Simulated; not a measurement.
Here is the system:

Nb4NiS8:
```
CELL_PARAMETERS angstrom
      6.69186     0.00000     0.00000
     -3.34593     5.79532     0.00000
      0.00000     0.00000    11.98798
ATOMIC_POSITIONS crystal
  Nb 0.00000 0.00000 0.75000
  Nb 0.00000 0.00000 0.25000
  Nb 0.01381 0.50690 0.75000
  Nb 0.98619 0.49310 0.25000
  Nb 0.50690 0.01381 0.25000
  Nb 0.49310 0.98619 0.75000
  Nb 0.49310 0.50690 0.75000
  Nb 0.50690 0.49310 0.25000
  Ni 0.00000 0.00000 0.00000
  Ni 0.00000 0.00000 0.50000
  S  0.66667 0.33333 0.38325
  S  0.33333 0.66667 0.61675
  S  0.33333 0.66667 0.88325
  S  0.66667 0.33333 0.11675
  S  0.66665 0.83332 0.37911
  S  0.33335 0.16668 0.62089
  S  0.83332 0.66665 0.87911
  S  0.16668 0.33335 0.12089
  S  0.16668 0.83332 0.37911
  S  0.83332 0.16668 0.62089
  S  0.33335 0.16668 0.87911
  S  0.66665 0.83332 0.12089
  S  0.16668 0.33335 0.37911
  S  0.83332 0.66665 0.62089
  S  0.83332 0.16668 0.87911
  S  0.16668 0.83332 0.12089
```
The run is spin-polarised.

This is the r²SCAN-relaxed structure.

All from DFT-r²SCAN with PAW potentials, unless another level is named. Predict the magnetic order.

ferromagnetic.

Space group P6_3/mmc. The first step of the workflow began from a Materials Project structure, measured or hypothetical; the Crystallography Open Database copy checked does not list it. Its standing as an ambient phase is unchecked. The r²SCAN relaxation kept the symmetry of its start; whether a distortion lowers the energy is not shown. Spin order of the final state: ferromagnetic, chosen from 2 collinear starts compared on coarse meshes (ties went to the first, and starts can fall back to one state), not a proven ground state. Other orbital occupations within this spin state were not tried. No Hubbard U is applied. For itinerant 3d metals, meta-GGAs of the SCAN family and hybrids are commonly reported to give too large moments.

Potentials: the later of the program's two PAW sets.
